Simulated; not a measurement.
Sb: stiffness from a series of strains

```yaml
crystal:
  lattice:
    - [-1.50500, 1.50500, 2.48000]
    - [1.50500, -1.50500, 2.48000]
    - [1.50500, 1.50500, -2.48000]
  atoms:
    - { symbol: Sb, position: [0.00000, 0.00000, 0.00000] }
```

The geometry is COD entry 9013010, unchecked; take it as a test cell.

No spin–orbit coupling, which matters for the heavy atoms here.

Theory: DFT, PBEsol, all-electron LAPW, scalar-relativistic.

Sampling and basis: a Γ-centred 19×19×19 k mesh, Fermi–Dirac smearing of 0.05 eV, basis error target 0.25 meV/atom, no spin polarisation.

The strain is applied along the Cartesian axes of the cell as listed (the other components stay zero). Fractional coordinates are held (clamped ions).

σ is the change of stress from the unstrained cell, whose pressure is 15.13 GPa (positive in compression); in σ tension is positive, so slopes are stress–strain coefficients at that pressure. In a metal the k mesh adds noise.

Only quantities that a quadratic follows smoothly over the whole series are listed; rougher ones are left out.

```csv
εzz,σzz (GPa),σxx (GPa)
-0.0300,-5.19,-3.31
-0.0200,-3.42,-2.11
-0.0100,-1.60,-1.05
0.0000,0.00,0.00
0.0200,2.15,2.22
0.0300,3.27,3.20
```

Task: Fit the series and read off the stiffness at zero strain.

Result: Least-squares fits y = p0 + p1 x + p2 x² to the rows give σzz (GPa): p1 = 140, p2 = -1000; σxx (GPa): p1 = 108, p2 = -91. So C33 = 140 GPa and C13 = 108 GPa, for these axes.

Task: One run, at εzz = 0.0100, is withheld. Predict its row.

Result: The fits give 1.19, 1.12; the run gave 1.21, 1.10.

Time and hardware: 7 timed runs behind this took 49 to 55 s of wall time each (median 50 s), on one thread of Arm Neoverse V2. Launch command: `dft run input.yaml --threads 1 --pin off --max-ram 3072MiB --backend cpu --events-out ev --progress --plain --runs-dir out`. The hosts were shared with other jobs. The program was a development build.
